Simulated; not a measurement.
Input:

MoSe2 (2H-MoS2 type, space group P6_3/mmc)

Space group P6₃/mmc (No. 194); a = b = 3.305 Å, c = 13.091 Å, α = β = 90.00°, γ = 120.00°

| atom | site | symmetry | x | y | z |
|---|---|---|---|---|---|
| Mo | 2c | -6m2 | 0.3333 | 0.6667 | 0.2500 |
| Se | 4f | 3m. | 0.6667 | 0.3333 | 0.1234 |

E(V) scan at fixed shape, V₀ the volume above. The atoms relax within the cell's symmetry.

Computed with r2SCAN+rVV10 (plane waves to 500 eV, PAW, scalar-relativistic). k mesh 11×11×3 (Γ-centred), Fermi-Dirac smearing 0.05 eV. E stands for the smeared free energy. Stress and pressure are positive under compression. With the shape held, the modulus is that of even scaling; a crystal free to change shape is softer. MoSe2 is run without spin polarisation. MoSe2 was relaxed with its symmetry unable to fall. The PAW data are the program's earlier set. The zero of ΔE is the relaxed starting cell.

The scan covers V/V₀ from 0.940 to 1.060 in 13 points.

Q: What is ΔE at V/V₀ = 1.060?

A: 12.9 meV/atom.

Q: What is ΔE at V/V₀ = 0.940?

A: 15.9 meV/atom.

Q: What pressure does the cell carry at V/V₀ = 0.940?

A: 4.36 GPa.

(Under strain, the slope of the energy per volume gives the stress and its curvature an elastic modulus.)
